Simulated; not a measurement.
ZrGeN₄Si:
```xyz
7
Lattice="3.1160 0.0000 0.0000 -1.5580 2.6986 0.0000 0.0000 0.0000 41.0000" Properties=species:S:1:pos:R:3 pbc="T T F"
N      1.5580     0.8995    16.9426
Si     0.0000     0.0000    17.4061
N      0.0000     0.0000    19.1602
Zr     0.0000     1.7991    20.3811
N      1.5580     0.8995    21.5889
Ge     1.5580     0.8995    23.4615
N      0.0000     0.0000    24.0574
```
Free-standing layer in the xy plane with vacuum along z and no interaction between images.

Relaxed with PBE. Special points in fractions of this cell's reciprocal vectors: Γ (0.000, 0.000, 0.000); M (0.500, 0.000, 0.000); K (0.333, 0.333, 0.000).

**Question.** List the band energies nearest the valence-band maximum at these points for plane-wave PAW PBE.

**Answer.** In eV from the valence-band maximum; about four levels below and three above (degenerate sets whole), none deeper than 8.9 eV; points with the same levels are listed once.

| k | below | above |
|---|---|---|
| Γ | -2.00 -1.07 0.00 0.00 | 1.69 3.08 3.43 3.43 |
| M | -2.34 -1.40 -0.43 -0.42 | 1.16 3.37 3.92 |
| K | -2.61 -1.21 -1.09 -0.69 | 4.08 4.13 4.33 |

Space group P3m1 (Janus MA2Z4-type). The layer was typed in or built on a layer type; whether it exists free-standing was not checked. The cell was relaxed with PBE under the symmetry of its start; its stability against distortions is not shown here. The run is not spin-polarised. Scalar-relativistic: spin–orbit coupling is off unless named, which matters more the heavier the elements.

Potentials: the later of the program's two PAW sets.
